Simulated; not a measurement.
## Ba₂PtCl₆, settings compared

Launch command:

```bash
dft run input.yaml --threads 1 --pin off --max-ram 2560MiB --backend cpu --events-out ev --progress --plain --runs-dir out
```

Input:

```yaml
crystal:
  lattice:
    - [0.0, 4.810168, 4.810168]
    - [4.810168, 0.0, 4.810168]
    - [4.810168, 4.810168, 0.0]
  atoms:
    - { symbol: Pt, position: [0.0, 0.0, 0.0] }
    - { symbol: Ba, position: [0.25, 0.25, 0.25] }
    - { symbol: Ba, position: [0.75, 0.75, 0.75] }
    - { symbol: Cl, position: [0.7437, 0.2563, 0.2563] }
    - { symbol: Cl, position: [0.2563, 0.7437, 0.2563] }
    - { symbol: Cl, position: [0.2563, 0.7437, 0.7437] }
    - { symbol: Cl, position: [0.7437, 0.2563, 0.7437] }
    - { symbol: Cl, position: [0.2563, 0.2563, 0.7437] }
    - { symbol: Cl, position: [0.7437, 0.7437, 0.2563] }
  symmetry: { tolerance: 0.0003 }
kpoints:
  mp_grid: { grid: [3, 3, 3], shift: [0, 0, 0] }
magnetization:
  spin_polarized: false
scf:
  occupations: { method: fermi_dirac }
hamiltonian:
  pseudopotentials: { kind: paw }
  xc: r2scan
basis:
  ecutwfc: 500
output:
  forces: true
  stress: true
  eigenvalues: true
  write_density: true
  write_potential: true
  elf: true
  volumetric_format: npy
```

Origin of the cell: a known structure type with other elements, at an estimated volume, so it need not be a known compound.

The smearing width isn't typed, so it takes its default of 0.1 eV.

Output of this run (shortened):

```
SCF iter   1: F=—  HF=-30984.180697 eV  Δρ=7.48e-3  dr2=1.76e-1  dr2_τ=5.17e-2  defer=2
SCF iter   2: F=—  HF=-30984.239225 eV  Δρ=3.18e-3  dr2=2.68e-2  dr2_τ=7.33e-3  defer=9
SCF iter   3: F=—  HF=-30984.234402 eV  Δρ=1.71e-3  dr2=8.12e-3  dr2_τ=3.96e-4  defer=9
SCF iter   4: F=—  HF=-30984.232265 eV  Δρ=2.73e-4  dr2=2.65e-4  dr2_τ=7.12e-6  defer=9
SCF iter   5: F=—  HF=-30984.232268 eV  Δρ=5.89e-5  dr2=9.05e-6  dr2_τ=6.97e-7  defer=9
SCF iter   6: F=—  HF=-30984.232171 eV  Δρ=1.15e-5  dr2=3.69e-7  dr2_τ=4.92e-8  defer=9
SCF iter   7: F=-30984.232171 eV  HF=-30984.232171 eV  Δρ=3.40e-6  dr2=3.06e-8  dr2_τ=4.67e-9
SCF 1 converged in 7 iterations: F = -30984.232171 eV  dr2 = 3.06e-8
SCF converged after 7 iterations
Free energy (F): -30984.232171 eV
Harris-Foulkes:  -30984.232171 eV  (|F-HF|=1.34e-9)
Internal energy: -30984.078047 eV  (E = F + TS)
E sigma→0 (E₀):  -30984.155109 eV
Entropy (-TS):   -0.154124 eV (-17.125 meV/atom)
Fermi energy:    8.841781 eV
--- Per-component energies (eV) ---
  E_band       = -529.344953
  E_kinetic    = 1942.969361
  E_local      = -5068.384754  (includes V_loc(G=0)·N_el)
  E_nonlocal   = 486.002352
  E_hartree    = 1907.252881
  E_xc         = -1190.921322
  E_vxc        = -1441.973509  (∫ρ·V_xc dr)
  E_paw        = -23982.317796  (= ΣΔE_a)
  E_vpaw       = -339.884160  (= ΣTr[D̂ρ^β])
  E_aug_tail   = 0.000359  (compensation charges beyond the density's cutoff)
  E_vtau       = 77.421917  (kinetic-family band-sum trace: ∫τ·v_τ [+ j·A + Jᵃ·Aᵃ] dr)
  E_ewald      = -5077.770026
  E_core_change = -0.909103  (= ΣΔE_core)
  E_smearing   = -0.154124  (= −TS)
  Σ components = -30984.232171   (vs F -30984.232171, Δ=0.00e0)
--- Forces (eV/Å), atoms counted from 1 ---
  atom   1  Pt    -0.000000     0.000000    -0.000000
[… 3 lines left out …]
  atom   5  Cl    -0.000000    -0.000327    -0.000000
  atom   6  Cl     0.000327    -0.000000     0.000000
  atom   7  Cl     0.000000     0.000327     0.000000
  atom   8  Cl     0.000000     0.000000    -0.000327
  atom   9  Cl     0.000000     0.000000     0.000327
  max |Σ_I F_I| component: 2.21e-17 eV/Å
--- Stress (GPa, compression-positive) ---
        1.322447       0.000000      -0.000000
        0.000000       1.322447      -0.000000
       -0.000000      -0.000000       1.322447
  P = ⅓ Tr σ = 1.3224 GPa (13.224 kbar)
```

The same input was run again with these changes:

1. `scf.occupations.method` fermi_dirac → methfessel_paxton; `scf.occupations.width` default → 0.005; `kpoints.mp_grid.shift` [0, 0, 0] → [0.5, 0.5, 0.5]
2. `scf.lower_state_search` default → standard
3. `scf.eigensolver.kind` default → davidson; `basis.precision` default → f64
4. `hamiltonian.xc` r2scan → gga; `scf.max_iter` default → 60

```csv
run,end,SCF iterations,P (GPa),max force component (eV/Å),moment (μB),ΔE(σ→0) (meV/atom)
base,converged,7,1.32,0.000,–,0
1,converged,7,1.25,0.036,–,4.24
2,converged,7,1.32,0.000,–,0.00
3,converged,8,1.32,0.000,–,0.00
4,input refused,0,–,–,–,–
```

Energies are compared only where functional, datasets, charge and starting cell are the same.

Caveats of the base run: no moments, though an odd count or open d shells may carry them; no spin-orbit coupling, though heavy elements are present; the k mesh is coarse if the cell is a metal.

Run 1: the k mesh keeps only part of the crystal's symmetry.

The base run ran for 13 s of wall time on 1 CPU thread(s) of a shared host, from the program's own first density.
